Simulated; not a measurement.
A run. Input:

Input:
```yaml
crystal:
  lattice:
    - [-4.1749672351, 4.1749672351, 6.4033905586]
    - [4.1749672351, -4.1749672351, 6.4033905586]
    - [4.1749672351, 4.1749672351, -6.4033905586]
  atoms:
    - { symbol: In, position: [0.5, 0.5, 0.0] }
    - { symbol: In, position: [0.0, 0.0, 0.0] }
    - { symbol: In, position: [0.3137464134, 0.8137464134, 0.7934036837] }
    - { symbol: In, position: [0.6862535866, 0.1862535866, 0.2065963163] }
    - { symbol: In, position: [0.8137464134, 0.0203427298, 0.5] }
    - { symbol: In, position: [0.1862535866, 0.9796572702, 0.5] }
    - { symbol: In, position: [0.0203427298, 0.5203427298, 0.2065963163] }
    - { symbol: In, position: [0.9796572702, 0.4796572702, 0.7934036837] }
    - { symbol: In, position: [0.5203427298, 0.3137464134, 0.5] }
    - { symbol: In, position: [0.4796572702, 0.6862535866, 0.5] }
    - { symbol: Bi, position: [0.75, 0.75, 0.0] }
    - { symbol: Bi, position: [0.25, 0.25, 0.0] }
    - { symbol: Bi, position: [0.3499911702, 0.8499911702, 0.1999823403] }
    - { symbol: Bi, position: [0.6500088298, 0.1500088298, 0.8000176597] }
    - { symbol: Bi, position: [0.8499911702, 0.6500088298, 0.5] }
    - { symbol: Bi, position: [0.1500088298, 0.3499911702, 0.5] }
kpoints:
  mp_grid: { grid: [7, 7, 7] }
basis: { xc_grid: 2 }
hamiltonian:
  xc: pbesol
  pseudopotentials: { kind: paw }
scf:
  occupations: { method: gaussian, width: 0.1 }
relax:
  f_tol: 0.002
  max_steps: 60
  cell: { stress_tol: 0.008 }
output: { eigenvalues: true }
```

Output (shortened):

```
Pseudopotential: In, paw, valence charge 13
Pseudopotential: Bi, paw, valence charge 15
Functional definition: PBEsol
Crystal: 16 atoms, lattice volume = 446.453 Å³
Basis set: ecut = 420 eV, 8713 PW (Γ), exchange–correlation on 120×120×120 points (8 copies of the dense FFT grid, shifted against one another)
Bands: 132, of which v1, the nominal top of the filled ones, is band 110 counted from 1 (109 counted from 0)
Symmetry: 16 space group operations
Space group: I4/mcm (ITA 140), of the structure as read, at distance tolerance 7.6e-5 Å
k-points: 40 of 343
SCF 1 converged in 7 iterations: F = -128705.792409 eV  dr2 = 3.33e-8
relax step   1: F+E_penalty+E_count = -128705.79240858 eV  Δ(F+E_penalty+E_count) = +0.000e0 eV  max|allowed force component| = 1.309e-2 eV/Å  Δτ_max = 0.0000 Å  P = -0.004 GPa  Ω = 446.453 Å³  (7 SCF iters, dr2 threshold 1.00e-7 eV, accepted)
Crystal: 16 atoms, lattice volume = 446.462 Å³
SCF 2 converged in 6 iterations: F = -128705.793076 eV  dr2 = 6.56e-10
relax step   2: F+E_penalty+E_count = -128705.79307553 eV  Δ(F+E_penalty+E_count) = -6.669e-4 eV  max|allowed force component| = 2.906e-3 eV/Å  Δτ_max = 0.0050 Å  P = +0.016 GPa  Ω = 446.462 Å³  energy of the carried Pulay correction = -1.778e-6 eV  (6 SCF …
Crystal: 16 atoms, lattice volume = 446.916 Å³
Basis set: ecut = 420 eV, 8737 PW (Γ), exchange–correlation on 120×120×120 points (8 copies of the dense FFT grid, shifted against one another)
SCF 3 converged in 6 iterations: F = -128705.793716 eV  dr2 = 3.40e-9
relax step   3: F+E_penalty+E_count = -128705.79371566 eV  Δ(F+E_penalty+E_count) = -6.401e-4 eV  max|allowed force component| = 9.877e-3 eV/Å  Δτ_max = 0.0060 Å  P = -0.002 GPa  Ω = 446.916 Å³  energy of the carried Pulay correction = -9.811e-5 eV  (6 SCF …
Crystal: 16 atoms, lattice volume = 447.639 Å³
Basis set: ecut = 420 eV, 8729 PW (Γ), exchange–correlation on 120×120×120 points (8 copies of the dense FFT grid, shifted against one another)
SCF 4 converged in 7 iterations: F = -128705.794760 eV  dr2 = 1.64e-9
relax step   4: F+E_penalty+E_count = -128705.79476019 eV  Δ(F+E_penalty+E_count) = -1.045e-3 eV  max|allowed force component| = 2.336e-2 eV/Å  Δτ_max = 0.0108 Å  P = +0.002 GPa  Ω = 447.639 Å³  energy of the carried Pulay correction = -2.515e-4 eV  (7 SCF …
Crystal: 16 atoms, lattice volume = 449.557 Å³
Basis set: ecut = 420 eV, 8769 PW (Γ), exchange–correlation on 120×120×120 points (8 copies of the dense FFT grid, shifted against one another)
SCF 5 converged in 6 iterations: F = -128705.790211 eV  dr2 = 1.95e-8
relax step   5: F+E_penalty+E_count = -128705.79021089 eV  Δ(F+E_penalty+E_count) = +4.549e-3 eV  max|allowed force component| = 4.350e-2 eV/Å  Δτ_max = 0.0178 Å  P = -0.178 GPa  Ω = 449.557 Å³  energy of the carried Pulay correction = -6.568e-4 eV  (6 SCF …
Crystal: 16 atoms, lattice volume = 447.551 Å³
SCF 6 converged in 10 iterations: F = -128705.795714 eV  dr2 = 5.21e-13
relax step   6: F+E_penalty+E_count = -128705.79571386 eV  Δ(F+E_penalty+E_count) = -9.537e-4 eV  max|allowed force component| = 3.157e-3 eV/Å  Δτ_max = 0.0062 Å  P = -0.004 GPa  Ω = 447.551 Å³  energy of the carried Pulay correction = -2.329e-4 eV  (10 SCF iters, accepted)
Crystal: 16 atoms, lattice volume = 447.527 Å³
Basis set: ecut = 420 eV, 8745 PW (Γ), exchange–correlation on 120×120×120 points (8 copies of the dense FFT grid, shifted against one another)
SCF 7 converged in 5 iterations: F = -128705.795744 eV  dr2 = 4.34e-10
relax step   7: F+E_penalty+E_count = -128705.79574407 eV  Δ(F+E_penalty+E_count) = -3.021e-5 eV  max|allowed force component| = 4.072e-4 eV/Å  Δτ_max = 0.0012 Å  P =  0.000 GPa  Ω = 447.527 Å³  energy of the carried Pulay correction = -2.277e-4 eV  (5 SCF …
Crystal: 16 atoms, lattice volume = 447.527 Å³
SCF 8 converged in 5 iterations: F = -128705.795964 eV  dr2 = 3.19e-12
relax step   8: F+E_penalty+E_count = -128705.79596443 eV  Δ(F+E_penalty+E_count) = -2.204e-4 eV  max|allowed force component| = 4.134e-4 eV/Å  Δτ_max = 0.0000 Å  P = -0.001 GPa  Ω = 447.527 Å³  stress off target by 1.73e-3 GPa  SCF on the basis re-selected …
SCF converged after 5 iterations
Stability not checked: this state was not tested for a lower state beside it, because too few of the mixer's solves of this state at the end of the SCF gave a …
Free energy (F): -128705.795964 eV
Harris-Foulkes:  -128705.795964 eV  (|F-HF|=2.91e-11)
Internal energy: -128705.755696 eV  (E = F + TS)
E sigma→0 (E₀):  -128705.775830 eV
Entropy (-TS):   -0.040268 eV (-2.517 meV/atom)
Fermi energy:    10.582938 eV
--- Per-component energies (eV) ---
  E_band       = -746.778307
  E_kinetic    = 4236.008709
  E_local      = -19325.730688  (includes V_loc(G=0)·N_el)
  E_nonlocal   = 7043.332131
  E_hartree    = 6940.046831
  E_xc         = -3043.374723
  E_vxc        = -1870.923455  (∫ρ·V_xc dr)
  E_paw        = -103871.830176  (= ΣΔE_a)
  E_vpaw       = -4709.555982  (= ΣTr[D̂ρ^β])
  E_aug_tail   = -0.002547  (compensation charges beyond the density's cutoff)
  E_ewald      = -20687.102772
  E_core_change = 2.897538  (= ΣΔE_core)
  E_smearing   = -0.040268  (= −TS)
  E_closure    =  0.000000  (closes the sum)
  Σ components = -128705.795964   (vs F -128705.795964, Δ=0.00e0)
--- Forces (eV/Å), atoms counted from 1 ---
  atom   1  In     0.00000000     0.00000000     0.00000000
  atom   2  In     0.00000000     0.00000000     0.00000000
  atom   3  In    -0.00027213    -0.00027213    -0.00017471
  atom   4  In     0.00027213     0.00027213     0.00017471
  atom   5  In     0.00027213    -0.00027213    -0.00017471
  atom   6  In    -0.00027213     0.00027213     0.00017471
  atom   7  In     0.00027213     0.00027213    -0.00017471
  atom   8  In    -0.00027213    -0.00027213     0.00017471
  atom   9  In    -0.00027213     0.00027213    -0.00017471
  atom  10  In     0.00027213    -0.00027213     0.00017471
  atom  11  Bi     0.00000000     0.00000000     0.00000000
  atom  12  Bi     0.00000000     0.00000000     0.00000000
  atom  13  Bi    -0.00041342    -0.00041342     0.00000000
  atom  14  Bi     0.00041342     0.00041342     0.00000000
  atom  15  Bi     0.00041342    -0.00041342     0.00000000
  atom  16  Bi    -0.00041342     0.00041342     0.00000000
  max |Σ_I F_I| component: 1.73e-17 eV/Å
--- Stress (GPa, compression-positive) ---
       -0.000528       0.000000       0.000000
        0.000000      -0.000528       0.000000
        0.000000       0.000000      -0.001731
  P = ⅓ Tr σ = -0.0009 GPa (-0.009 kbar)
--- Band table (eV; the first three rows and the last of 40) ---
  k-point 0: bands = ["-12.0446", "-12.0405", "-12.0162", "-12.0148", "-12.0148", "-12.0138", "-12.0079", "-12.0074", "-12.0072", "-12.0072", "-11.9935", "-11.9879", "-11.9879", "-11.9865", "-11.9725", "-11.9725", "-11.9700", "-11.9682", "-11.9682", …
  k-point 1: bands = ["-12.0442", "-12.0410", "-12.0160", "-12.0151", "-12.0149", "-12.0141", "-12.0079", "-12.0073", "-12.0073", "-12.0072", "-11.9927", "-11.9879", "-11.9878", "-11.9874", "-11.9731", "-11.9723", "-11.9694", "-11.9681", "-11.9676", …
  k-point 2: bands = ["-12.0433", "-12.0417", "-12.0159", "-12.0156", "-12.0156", "-12.0146", "-12.0078", "-12.0074", "-12.0072", "-12.0071", "-11.9908", "-11.9885", "-11.9878", "-11.9878", "-11.9737", "-11.9725", "-11.9676", "-11.9676", "-11.9659", …
  k-point 39: bands = ["-12.0446", "-12.0408", "-12.0171", "-12.0150", "-12.0150", "-12.0140", "-12.0078", "-12.0074", "-12.0070", "-12.0063", "-11.9930", "-11.9883", "-11.9882", "-11.9871", "-11.9726", "-11.9726", "-11.9693", "-11.9656", "-11.9652", …
--- Relaxed structure (7 steps of the walk, 6 accepted, 1 SCFs on fresh bases) ---
  F+E_penalty+E_count = -128705.79596443 eV   max|allowed force component| = 4.134e-4 eV/Å   (the final SCF, on the basis selected at the relaxed cell)
  cell:  # Å, volume = 447.5267 Å³
    - [-4.146063550775131, 4.146063550775131, 6.508591394745124]
    - [4.146063550775131, -4.146063550775131, 6.508591394745124]
    - [4.146063550775131, 4.146063550775131, -6.508591394745124]
  atoms:
    - { symbol: In, position: [0.49999999999999994, 0.49999999999999994, 0.0] }
    - { symbol: In, position: [0.0, 0.0, 0.0] }
    - { symbol: In, position: [0.31405632969230723, 0.8140563296923072, 0.7939832780403402] }
    - { symbol: In, position: [0.6859436703076927, 0.1859436703076926, 0.2060167219596597] }
    - { symbol: In, position: [0.8140563296923072, 0.020073051651966906, 0.4999999999999999] }
    - { symbol: In, position: [0.1859436703076926, 0.9799269483480328, 0.4999999999999999] }
    - { symbol: In, position: [0.02007305165196696, 0.5200730516519669, 0.2060167219596597] }
    - { symbol: In, position: [0.979926948348033, 0.479926948348033, 0.7939832780403402] }
    - { symbol: In, position: [0.5200730516519669, 0.3140563296923073, 0.5] }
    - { symbol: In, position: [0.479926948348033, 0.6859436703076927, 0.5] }
    - { symbol: Bi, position: [0.7499999999999999, 0.7499999999999999, 0.0] }
    - { symbol: Bi, position: [0.24999999999999997, 0.24999999999999997, 0.0] }
    - { symbol: Bi, position: [0.3513141045513171, 0.8513141045513171, 0.20262820910263424] }
    - { symbol: Bi, position: [0.6486858954486828, 0.14868589544868283, 0.7973717908973659] }
    - { symbol: Bi, position: [0.8513141045513171, 0.6486858954486827, 0.5] }
    - { symbol: Bi, position: [0.14868589544868283, 0.3513141045513172, 0.5] }
```

Cost: about 18 core-minutes (a rough figure) on shared cores.

The first step of the workflow began from a Materials Project structure, measured or hypothetical; the Crystallography Open Database files this formula in space group No. 140, but the cells were not matched. Whether it is the stable phase at ambient conditions was not checked. Symmetry was held in the PBEsol relaxation; whether a distortion lowers the energy is not shown. Spin–orbit coupling is left out wherever it is not named.

Potentials: the later of the program's two PAW sets.

The program is a plane-wave DFT code.
